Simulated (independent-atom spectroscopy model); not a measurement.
## X-ray reflectivity of Sc / HfO₂ / Nb₂O₅ / Sn / Si

Simulated: specular X-ray reflectivity by Parratt recursion with Névot-Croce roughness and Henke factors; no beam divergence or background; θ is the grazing angle of incidence, not 2θ. Photon energy 10000 eV; layers from the top.

```csv
layer,density (g/cm³),thickness (nm),roughness of its top (nm)
Sc,2.77,8.54,0.58
HfO₂,9.24,49.2,0.48
Nb₂O₅,4.54,8.08,0.23
Sn,6.71,2.81,0.14
Si,2.33,substrate,0.67
```

(θ (°), log₁₀ R): (0.060, -0.01), (0.070, -0.02), (0.080, -0.02), (0.090, -0.02), (0.100, -0.03), (0.110, -0.03), (0.120, -0.03), (0.130, -0.04), (0.140, -0.04), (0.150, -0.05), (0.160, -0.05), (0.170, -0.06), (0.180, -0.07), (0.190, -0.08), (0.200, -0.09), (0.210, -0.10), (0.220, -0.12), (0.230, -0.14), (0.240, -0.16), (0.250, -0.20), (0.260, -0.24), (0.270, -0.30), (0.280, -0.38), (0.290, -0.48), (0.300, -0.62), (0.310, -0.79), (0.320, -0.95), (0.330, -1.10), (0.340, -1.25), (0.350, -1.27), (0.360, -1.27), (0.370, -1.40), (0.380, -1.52), (0.390, -1.41), (0.400, -1.37), (0.410, -1.52), (0.420, -1.71), (0.430, -1.61), (0.440, -1.52), (0.450, -1.61), (0.460, -1.82), (0.470, -1.89), (0.480, -1.80), (0.490, -1.81), (0.500, -1.95), (0.510, -2.09), (0.520, -2.10), (0.530, -2.14), (0.540, -2.29), (0.550, -2.44)

The reflectivity stays below one half from 0.27° on. Away from its ends the grid shows 3 minima deeper than 0.02 in log₁₀ R, and log₁₀ R is -2.4 at 0.55°.
